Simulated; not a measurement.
The cell whose phonons are given is a generated cell of Pt: the first start was made by placing the elements on the sites of a structure type, and the end was not matched to a known phase here, so it may be hypothetical. Known forms of Pt include space group No. 225.

Phonons of a relaxed structure of Pt by density-functional perturbation theory (low response-accuracy setting, no LO–TO term) at Γ and zone-boundary points with q components 0 or ½ of the primitive reciprocal vectors. Method: PBEsol (plane waves to 420 eV, PAW, scalar-relativistic). Γ-centred k-mesh 16×16×16, Fermi–Dirac smearing 0.05 eV. The values are rounded to 5 cm⁻¹; in metals and narrow-gap cells they move by 10 % and more with mesh and smearing.

```
CELL_PARAMETERS angstrom
      1.37187     0.79205     6.94669
     -1.37187     0.79205     6.94669
      0.00000    -1.58409     6.94669
ATOMIC_POSITIONS crystal
  Pt 0.00000 0.00000 0.00000
  Pt 0.22268 0.22268 0.22268
  Pt 0.77732 0.77732 0.77732
```

Space group R-3m (No. 166), AFLOW prototype A_hR3_166_ac (C19, as in Sm).

```tsv
q	wavenumbers (cm⁻¹; i marks imaginary)
Γ	0 (×3), 20 (×2), 60 (×2), 160, 165
L (½, 0, 0)	90, 100, 105, 115, 120 (×2), 175, 185, 195
F (½, ½, 0)	95, 100 (×3), 120, 130, 175, 185, 195
T (½, ½, ½)	20 (×2), 25 (×2), 60 (×2), 90, 95, 190
```

No instability shows at these points (nothing beyond 15i cm⁻¹, the threshold used here). Other wavevectors were not sampled, so this does not prove stability.

No spin polarisation in the result.
